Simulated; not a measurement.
A run. Input:

Input:
```yaml
crystal:
  lattice:
    - [2.0558357767, 1.1869373391, 12.1485076189]
    - [-2.0558357767, 1.1869373391, 12.1485076189]
    - [0.0, -2.3738746782, 12.1485076189]
  atoms:
    - { symbol: Sn, position: [0.6352875379, 0.6352875379, 0.6352875379] }
    - { symbol: Sn, position: [0.3647124621, 0.3647124621, 0.3647124621] }
    - { symbol: Sn, position: [0.7891974233, 0.7891974233, 0.7891974233] }
    - { symbol: Sn, position: [0.2108025767, 0.2108025767, 0.2108025767] }
    - { symbol: As, position: [0.0699367762, 0.0699367762, 0.0699367762] }
    - { symbol: As, position: [0.9300632238, 0.9300632238, 0.9300632238] }
    - { symbol: As, position: [0.5, 0.5, 0.5] }
kpoints:
  mp_grid: { grid: [12, 12, 12] }
hamiltonian:
  xc: r2scan
  pseudopotentials: { kind: paw }
scf:
  occupations: { method: gaussian, width: 0.05 }
relax:
  f_tol: 0.01
  max_steps: 60
  cell: { stress_tol: 0.008 }
output: { eigenvalues: true }
```

Output (shortened):

```
basis.fft_grid_basis auto: the FFT boxes are laid along the combinations [[1, 0, -1], [0, 1, -1], [0, 0, 1]] of the cell's own vectors, 4.112, 4.112 and 12.378 …
Pseudopotential: Sn, paw, valence charge 14
Pseudopotential: As, paw, valence charge 15
Functional definition: r2SCAN
Crystal: 7 atoms, lattice volume = 177.865 Å³
Basis set: ecut = 500 eV, 4545 PW (Γ), FFT grids on a1−a3, a2−a3, a3, exchange–correlation on 120×120×384 points (64 copies of the dense FFT grid, shifted against one another)
Bands: 61, of which v1, the nominal top of the filled ones, is band 51 counted from 1 (50 counted from 0)
Symmetry: 12 space group operations
Space group: R-3m (ITA 166), of the structure as read, at distance tolerance 5.6e-5 Å
k-points: 189 of 1728
SCF 1 converged in 9 iterations: F = -38748.652426 eV  dr2 = 3.22e-8
relax step   1: F+E_penalty+E_count = -38748.65242619 eV  Δ(F+E_penalty+E_count) = +0.000e0 eV  max|allowed force component| = 3.163e-2 eV/Å  Δτ_max = 0.0000 Å  P = -0.015 GPa  Ω = 177.865 Å³  (9 SCF iters, dr2 threshold 1.00e-7 eV, accepted)
Crystal: 7 atoms, lattice volume = 177.596 Å³
Basis set: ecut = 500 eV, 4509 PW (Γ), FFT grids on a1−a3, a2−a3, a3, exchange–correlation on 120×120×384 points (64 copies of the dense FFT grid, shifted against one another)
SCF 2 converged in 7 iterations: F = -38748.652396 eV  dr2 = 3.29e-8
relax step   2: F+E_penalty+E_count = -38748.65239589 eV  Δ(F+E_penalty+E_count) = +3.030e-5 eV  max|allowed force component| = 2.756e-2 eV/Å  Δτ_max = 0.0067 Å  P = +0.007 GPa  Ω = 177.596 Å³  energy of the carried Pulay correction = +1.750e-5 eV  (7 SCF …
Crystal: 7 atoms, lattice volume = 177.727 Å³
Basis set: ecut = 500 eV, 4521 PW (Γ), FFT grids on a1−a3, a2−a3, a3, exchange–correlation on 120×120×384 points (64 copies of the dense FFT grid, shifted against one another)
SCF 3 converged in 13 iterations: F = -38748.652925 eV  dr2 = 4.85e-13
relax step   3: F+E_penalty+E_count = -38748.65292541 eV  Δ(F+E_penalty+E_count) = -4.992e-4 eV  max|allowed force component| = 6.481e-3 eV/Å  Δτ_max = 0.0068 Å  P = +0.004 GPa  Ω = 177.727 Å³  energy of the carried Pulay correction = +9.007e-6 eV  (13 SCF iters, accepted)
Crystal: 7 atoms, lattice volume = 177.727 Å³
SCF 4 converged in 6 iterations: F = -38748.652918 eV  dr2 = 4.49e-13
relax step   4: F+E_penalty+E_count = -38748.65291830 eV  Δ(F+E_penalty+E_count) = +7.113e-6 eV  max|allowed force component| = 6.483e-3 eV/Å  Δτ_max = 0.0000 Å  P = +0.004 GPa  Ω = 177.727 Å³  stress off target by 6.41e-3 GPa  SCF on the basis re-selected at …
SCF converged after 6 iterations
Stability not checked: this state was not tested for a lower state beside it, because too few of the mixer's solves of this state at the end of the SCF gave a …
Free energy (F): -38748.652918 eV
Harris-Foulkes:  -38748.652918 eV  (|F-HF|=0.00e0)
Internal energy: -38748.650368 eV  (E = F + TS)
E sigma→0 (E₀):  -38748.651643 eV
Entropy (-TS):   -0.002550 eV (-0.364 meV/atom)
Fermi energy:    10.160459 eV
--- Per-component energies (eV) ---
  E_band       = -1122.824693
  E_kinetic    = 1052.388009
  E_local      = -8803.960251  (includes V_loc(G=0)·N_el)
  E_nonlocal   = -2142.149016
  E_hartree    = 5095.749491
  E_xc         = -1722.568666
  E_vxc        = -671.866798  (∫ρ·V_xc dr)
  E_paw        = -22175.879374  (= ΣΔE_a)
  E_vpaw       = -788.229947  (= ΣTr[D̂ρ^β])
  E_aug_tail   = -0.000021  (compensation charges beyond the density's cutoff)
  E_vtau       = 39.494312  (kinetic-family band-sum trace: ∫τ·v_τ [+ j·A + Jᵃ·Aᵃ] dr)
  E_ewald      = -10050.799597
  E_core_change = -1.430944  (= ΣΔE_core)
  E_smearing   = -0.002550  (= −TS)
  E_closure    = 0.000000  (closes the sum)
  Σ components = -38748.652918   (vs F -38748.652918, Δ=0.00e0)
--- Forces (eV/Å), atoms counted from 1 ---
  atom   1  Sn     0.00000000     0.00000000     0.00648288
  atom   2  Sn     0.00000000     0.00000000    -0.00648288
  atom   3  Sn     0.00000000     0.00000000    -0.00038953
  atom   4  Sn     0.00000000     0.00000000     0.00038953
  atom   5  As     0.00000000     0.00000000    -0.00056817
  atom   6  As     0.00000000     0.00000000     0.00056817
  atom   7  As     0.00000000     0.00000000     0.00000000
  max |Σ_I F_I| component: 2.86e-18 eV/Å
--- Stress (GPa, compression-positive) ---
        0.006410       0.000000       0.000000
        0.000000       0.006410       0.000000
        0.000000       0.000000      -0.001315
  P = ⅓ Tr σ = 0.0038 GPa (0.038 kbar)
--- Band table (eV; the first three rows and the last of 189) ---
  k-point 0: bands = ["-26.0774", "-26.0774", "-26.0774", "-26.0774", "-26.0707", "-26.0707", "-26.0664", "-26.0664", "-26.0663", "-26.0663", "-26.0661", "-26.0661", "-26.0612", "-26.0515", "-26.0515", "-12.2485", "-12.2485", "-12.2380", "-12.2380", …
  k-point 1: bands = ["-26.0774", "-26.0774", "-26.0774", "-26.0774", "-26.0707", "-26.0707", "-26.0664", "-26.0664", "-26.0664", "-26.0663", "-26.0661", "-26.0661", "-26.0611", "-26.0515", "-26.0514", "-12.2500", "-12.2475", "-12.2391", "-12.2374", …
  k-point 2: bands = ["-26.0774", "-26.0774", "-26.0773", "-26.0773", "-26.0706", "-26.0706", "-26.0664", "-26.0664", "-26.0663", "-26.0662", "-26.0661", "-26.0660", "-26.0610", "-26.0515", "-26.0512", "-12.2544", "-12.2455", "-12.2421", "-12.2361", …
  k-point 188: bands = ["-26.0774", "-26.0774", "-26.0774", "-26.0774", "-26.0707", "-26.0707", "-26.0664", "-26.0664", "-26.0663", "-26.0663", "-26.0661", "-26.0661", "-26.0612", "-26.0515", "-26.0515", "-12.2485", "-12.2485", "-12.2380", "-12.2380", …
--- Relaxed structure (3 steps of the walk, 2 accepted, 1 SCFs on fresh bases) ---
  F+E_penalty+E_count = -38748.65291830 eV   max|allowed force component| = 6.483e-3 eV/Å   (the final SCF, on the basis selected at the relaxed cell)
  cell:  # Å, volume = 177.7266 Å³
    - [2.0531299205813487, 1.1853751123289171, 12.171073780203447]
    - [-2.0531299205813487, 1.1853751123289171, 12.171073780203447]
    - [0.0, -2.3707502246578342, 12.171073780203447]
  atoms:
    - { symbol: Sn, position: [0.6352677269226342, 0.6352677269226342, 0.6352677269226342] }
    - { symbol: Sn, position: [0.3647322730773661, 0.3647322730773661, 0.3647322730773661] }
    - { symbol: Sn, position: [0.7891512986890131, 0.7891512986890131, 0.7891512986890131] }
    - { symbol: Sn, position: [0.210848701310987, 0.210848701310987, 0.210848701310987] }
    - { symbol: As, position: [0.07012470387483072, 0.07012470387483072, 0.07012470387483072] }
    - { symbol: As, position: [0.9298752961251693, 0.9298752961251693, 0.9298752961251693] }
    - { symbol: As, position: [0.5000000000000001, 0.5000000000000001, 0.5000000000000001] }
```

Cost: roughly 12 core-minutes on shared cores.

The workflow started from a Materials Project entry (that database holds measured and hypothetical structures alike); the Crystallography Open Database files this formula in space group No. 166, but the cells were not matched. Whether it is the stable phase at ambient conditions was not checked. The cell was relaxed with r²SCAN under the symmetry of its start; whether a distortion lowers the energy is not shown. Spin–orbit coupling is left out wherever it is not named.

Potentials: the later of the program's two PAW sets.

The program is a plane-wave DFT code.
